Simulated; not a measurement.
HfSi2:
```cif
data_Hf4Si8
_chemical_formula_sum 'Si8 Hf4'
_space_group_name_H-M_alt 'Cmcm'
_space_group_IT_number 63
_space_group_name_Hall '-C 2c 2'
_cell_length_a 3.65107
_cell_length_b 14.34440
_cell_length_c 3.63586
_cell_angle_alpha 90.000
_cell_angle_beta 90.000
_cell_angle_gamma 90.000
loop_
_space_group_symop_operation_xyz
  'x, y, z'
  '-x, -y, -z'
  '-x, -y, z+1/2'
  'x, y, -z+1/2'
  'x, -y, -z'
  '-x, y, z'
  '-x, y, -z+1/2'
  'x, -y, z+1/2'
  'x+1/2, y+1/2, z'
  '-x+1/2, -y+1/2, -z'
  '-x+1/2, -y+1/2, z+1/2'
  'x+1/2, y+1/2, -z+1/2'
  'x+1/2, -y+1/2, -z'
  '-x+1/2, y+1/2, z'
  '-x+1/2, y+1/2, -z+1/2'
  'x+1/2, -y+1/2, z+1/2'
loop_
_atom_site_label
_atom_site_type_symbol
_atom_site_symmetry_multiplicity
_atom_site_Wyckoff_symbol
_atom_site_fract_x
_atom_site_fract_y
_atom_site_fract_z
_atom_site_occupancy
Si1 Si 4 c 0.00000 0.05527 0.25000 1
Si2 Si 4 c 0.00000 0.24985 0.75000 1
Hf1 Hf 4 c 0.00000 0.39528 0.25000 1
```
(The calculation used a cell of 6 atoms; values per cell refer to that cell.)

Relaxed at zero pressure with PBEsol (plane waves, PAW).

Question: The volume is lowered by 3 % and shape and atoms relax at that volume. What pressure results, and how do the axes share the change?

Answer: 4.4 GPa; a -0.8 %, b -1.5 %, c -0.7 %; the energy rises by 6 meV/atom.

Question: Give the new structure.

Answer: 
Space group Cmcm (No. 63); a = 3.620 Å, b = 14.133 Å, c = 3.610 Å, α = 90.00°, β = 90.00°, γ = 90.00°

```csv
atom,site,symmetry,x,y,z
Si,4c,m2m,0.0000,0.0560,0.2500
Si,4c,m2m,0.0000,0.2499,0.7500
Hf,4c,m2m,0.0000,0.3959,0.2500
```

The phase is kept; no other phase was compared at this pressure.

The cell was relaxed with PBEsol under the symmetry of its start. No spin polarisation was allowed. Spin–orbit coupling is left out wherever it is not named.

Potentials: the later of the program's two PAW sets.
